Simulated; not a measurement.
Input:

Input:
```yaml
crystal:
  lattice:
    - [2.4796642745, 0.0, 0.0]
    - [-1.2398321372, 2.1474522545, 0.0]
    - [0.0, 0.0, 8.1760443296]
  atoms:
    - { symbol: Cu, position: [0.0, 0.0, 0.0] }
    - { symbol: Cu, position: [0.0, 0.0, 0.5] }
    - { symbol: Cu, position: [0.3333333333, 0.6666666667, 0.25] }
    - { symbol: Cu, position: [0.6666666667, 0.3333333333, 0.75] }
kpoints:
  mp_grid: { grid: [19, 19, 5] }
basis: { xc_grid: 2 }
hamiltonian:
  xc: lda
  pseudopotentials: { kind: paw }
scf:
  occupations: { method: gaussian, width: 0.1 }
relax:
  f_tol: 0.01
  max_steps: 60
  cell: { stress_tol: 0.03 }
output: { eigenvalues: true }
```

Output (shortened):

```
Pseudopotential: Cu, paw, valence charge 19
Functional definition: SPW92
Crystal: 4 atoms, lattice volume = 43.537 Å³
Basis set: ecut = 420 eV, 825 PW (Γ), exchange–correlation on 36×36×120 points (8 copies of the dense FFT grid, shifted against one another)
Bands: 46, of which v1, the nominal top of the filled ones, is band 38 counted from 1 (37 counted from 0)
Symmetry: 24 space group operations
Space group: P63/mmc (ITA 194), of the structure as read, at distance tolerance 3.5e-5 Å
k-points: 120 of 1805
SCF 1 converged in 8 iterations: F = -26222.872159 eV  dr2 = 7.44e-9
relax step   1: F+E_penalty+E_count = -26222.87215911 eV  Δ(F+E_penalty+E_count) = +0.000e0 eV  max|allowed force component| = 2.631e-17 eV/Å  Δτ_max = 0.0000 Å  P = +0.071 GPa  Ω = 43.537 Å³  (8 SCF iters, dr2 threshold 1.00e-7 eV, accepted)
Crystal: 4 atoms, lattice volume = 43.544 Å³
SCF 2 converged in 6 iterations: F = -26222.872229 eV  dr2 = 4.70e-11
relax step   2: F+E_penalty+E_count = -26222.87222853 eV  Δ(F+E_penalty+E_count) = -6.942e-5 eV  max|allowed force component| = 2.082e-17 eV/Å  Δτ_max = 0.0000 Å  P = +0.037 GPa  Ω = 43.544 Å³  energy of the carried Pulay correction = -5.520e-6 eV  (6 SCF …
Crystal: 4 atoms, lattice volume = 43.543 Å³
SCF 3 converged in 6 iterations: F = -26222.872296 eV  dr2 = 3.07e-11
relax step   3: F+E_penalty+E_count = -26222.87229648 eV  Δ(F+E_penalty+E_count) = -6.795e-5 eV  max|allowed force component| = 5.060e-17 eV/Å  Δτ_max = 0.0000 Å  P = +0.033 GPa  Ω = 43.543 Å³  energy of the carried Pulay correction = -5.891e-6 eV  (6 SCF …
Crystal: 4 atoms, lattice volume = 43.558 Å³
SCF 4 converged in 6 iterations: F = -26222.872286 eV  dr2 = 4.66e-11
relax step   4: F+E_penalty+E_count = -26222.87228630 eV  Δ(F+E_penalty+E_count) = +1.018e-5 eV  max|allowed force component| = 1.850e-17 eV/Å  Δτ_max = 0.0000 Å  P = -0.029 GPa  Ω = 43.558 Å³  energy of the carried Pulay correction = -1.629e-5 eV  (6 SCF …
Crystal: 4 atoms, lattice volume = 43.558 Å³
SCF 5 converged in 8 iterations: F = -26222.872304 eV  dr2 = 2.11e-15
relax step   5: F+E_penalty+E_count = -26222.87230375 eV  Δ(F+E_penalty+E_count) = -1.745e-5 eV  max|allowed force component| = 1.590e-17 eV/Å  Δτ_max = 0.0000 Å  P = -0.029 GPa  Ω = 43.558 Å³  stress off target by 2.93e-2 GPa  SCF on the basis re-selected at …
SCF converged after 8 iterations
Stability not checked: this state was not tested for a lower state beside it, because too few of the mixer's solves of this state at the end of the SCF gave a …
Free energy (F): -26222.872304 eV
Harris-Foulkes:  -26222.872304 eV  (|F-HF|=3.64e-12)
Internal energy: -26222.867423 eV  (E = F + TS)
E sigma→0 (E₀):  -26222.869864 eV
Entropy (-TS):   -0.004880 eV (-1.220 meV/atom)
Fermi energy:    18.194200 eV
--- Per-component energies (eV) ---
  E_band       = -1335.486568
  E_kinetic    = 1206.339567
  E_local      = -15608.860683  (includes V_loc(G=0)·N_el)
  E_nonlocal   = 1573.330201
  E_hartree    = 6880.561642
  E_xc         = -359.678359
  E_vxc        = -466.531259  (∫ρ·V_xc dr)
  E_paw        = -6369.137256  (= ΣΔE_a)
  E_vpaw       = -1800.888572  (= ΣTr[D̂ρ^β])
  E_aug_tail   = 0.000886  (compensation charges beyond the density's cutoff)
  E_ewald      = -13547.222063
  E_core_change = 1.798640  (= ΣΔE_core)
  E_smearing   = -0.004880  (= −TS)
  E_closure    = 0.000000  (closes the sum)
  Σ components = -26222.872304   (vs F -26222.872304, Δ=0.00e0)
--- Forces (eV/Å), atoms counted from 1 ---
  atom   1  Cu     0.00000000     0.00000000     0.00000000
  atom   2  Cu     0.00000000     0.00000000     0.00000000
  atom   3  Cu     0.00000000     0.00000000     0.00000000
  atom   4  Cu     0.00000000     0.00000000     0.00000000
  max |Σ_I F_I| component: 1.16e-18 eV/Å
--- Stress (GPa, compression-positive) ---
       -0.029284       0.000000       0.000000
        0.000000      -0.029284       0.000000
        0.000000       0.000000      -0.028435
  P = ⅓ Tr σ = -0.0290 GPa (-0.290 kbar)
--- Band table (eV; the first three rows and the last of 120) ---
  k-point 0: bands = ["-93.8058", "-93.7976", "-93.7933", "-93.7850", "-51.6790", "-51.6067", "-51.6035", "-51.5612", "-51.5612", "-51.5527", "-51.5527", "-51.5477", "-51.5477", "-51.5390", "-51.5390", "-51.5306", "8.0884", "10.3048", "10.3103", "12.5168", …
  k-point 1: bands = ["-93.8053", "-93.7993", "-93.7917", "-93.7855", "-51.6754", "-51.6281", "-51.5821", "-51.5607", "-51.5607", "-51.5543", "-51.5543", "-51.5460", "-51.5460", "-51.5396", "-51.5396", "-51.5342", "8.1844", "9.5599", "11.1006", "12.4609", …
  k-point 2: bands = ["-93.8039", "-93.8018", "-93.7891", "-93.7869", "-51.6650", "-51.6486", "-51.5613", "-51.5592", "-51.5592", "-51.5570", "-51.5570", "-51.5448", "-51.5433", "-51.5433", "-51.5411", "-51.5411", "8.4696", "8.9345", "11.7983", "12.2521", …
  k-point 119: bands = ["-93.7815", "-93.7815", "-93.7771", "-93.7771", "-51.6580", "-51.6569", "-51.6508", "-51.6436", "-51.6359", "-51.6344", "-51.6219", "-51.6197", "-51.5802", "-51.5743", "-51.5712", "-51.5694", "13.6336", "13.6392", "13.6926", "13.7011", …
--- Relaxed structure (4 steps of the walk, 4 accepted, 1 SCFs on fresh bases) ---
  F+E_penalty+E_count = -26222.87230375 eV   max|allowed force component| = 1.590e-17 eV/Å   (the final SCF, on the basis selected at the relaxed cell)
  cell:  # Å, volume = 43.5575 Å³
    - [2.4823292687366063, -2.8898602862440374e-11, 0.0]
    - [-1.2411646343432763, 2.1497602072979993, 0.0]
    - [0.0, 0.0, 8.162318712727037]
  atoms:
    - { symbol: Cu, position: [0.0, 0.0, 0.0] }
    - { symbol: Cu, position: [0.0, 0.0, 0.49999999999999994] }
    - { symbol: Cu, position: [0.3333333333333333, 0.6666666666666666, 0.24999999999999997] }
    - { symbol: Cu, position: [0.6666666666666665, 0.33333333333333326, 0.75] }
```

Cost: around 60 core-seconds (rough) on shared cores.

Space group P6_3/mmc (dhcp (α-La type)). The workflow started from a Materials Project entry (that database holds measured and hypothetical structures alike); the Crystallography Open Database copy checked does not list it. It is not the phase usual at ambient conditions (space group No. 225). The LDA relaxation kept the symmetry of its start; whether a distortion lowers the energy is not shown. No spin polarisation was allowed.

Potentials: the later of the program's two PAW sets.

The program is a plane-wave DFT code.
